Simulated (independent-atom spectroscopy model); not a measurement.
Simulated ion backscattering from a thin film (Rutherford cross sections with L'Ecuyer screening, mean atomic weights, no energy loss or resonances); ideal resolution, and atoms about as light as the ion give no peak. Conditions: 1.5 MeV ⁴He ions, scattering angle 170°.

Problem. Which composition gives this spectrum?

```
energy (keV)  relative intensity
         225                 1.5
         642                42.0
         998               100.0
```

In this model the signal per atom, relative to the largest, is 0.0294 for the peak at 225, 0.210 for the peak at 642, 1.00 for the peak at 998.

A. K₃BeF₅
B. KBeF₃
C. K₂BeF₄
D. K₂Be₂F₅

Solution. C. Assignments: 225 Be, 642 F, 998 K. Intensity over signal per atom gives Be 1.5/0.0294 ≈ 50, F 42.0/0.210 ≈ 200, K 100.0/1.00 ≈ 100, in the ratio 1 : 4 : 2.
